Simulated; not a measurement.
InP (zinc blende, F-43m) at seven volumes, LDA (plane waves, PAW), scaled uniformly. One row is withheld.

```
V (Å³/atom)  P (GPa)  gap on the k-mesh (eV)
-----------  -------  ----------------------
22.503          8.34                    1.08
23.244          5.08                    0.91
23.986          2.33                    0.74
24.728          0.00                    0.58
25.470             ?                       ?
26.212         -3.63                    0.26
26.954         -5.03                    0.11
```

### Question
Fit the shown pressures and predict the withheld one.

### Answer
P = (3/2)B₀(x^(7/2) − x^(5/2))[1 + (3/4)(B′ − 4)(x − 1)] with x = (V₀/V)^(2/3). Least squares on the six rows gives V₀ = 24.728 Å³/atom, B₀ = 71.2 GPa, B′ = 4.60. At V = 25.470, x = 0.9805 and P = -1.97 GPa. The run itself gave -1.97 GPa.

### Question
Do the same for the gap.

### Answer
A parabola in y = ln(V/V₀) gives E_g = 0.58 + (-5.4)y + (-1)y² eV; at y = 0.0296 that is 0.42 eV. The run gave 0.42 eV.

Symmetry was held in the LDA relaxation; of distortions, only those at the zone centre were tested. Spin–orbit coupling is left out wherever it is not named.

Potentials: the later of the program's two PAW sets.
